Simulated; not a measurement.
Given:

CaO (CsCl type, Pm-3m), a = b = c = 2.888 Å, α = β = γ = 90.00°.

This is the PBEsol-relaxed structure.

Task: All from DFT-PBEsol with PAW potentials, unless another level is named. Estimate the bulk modulus (Birch–Murnaghan fit).

Result: 118 GPa.

Task: Predict the highest zone-centre frequency (without LO–TO term).

Result: 135 cm⁻¹.

This is a known high-pressure phase of the composition, computed here at zero pressure and temperature. The cell was relaxed with PBEsol under the symmetry of its start. At this level the phase is dynamically unstable (imaginary phonons).

Potentials: the earlier of the program's two PAW sets. The files were generated under PBE; for other functionals the program regenerates the frozen cores, and for LDA and PBEsol the local potential too.
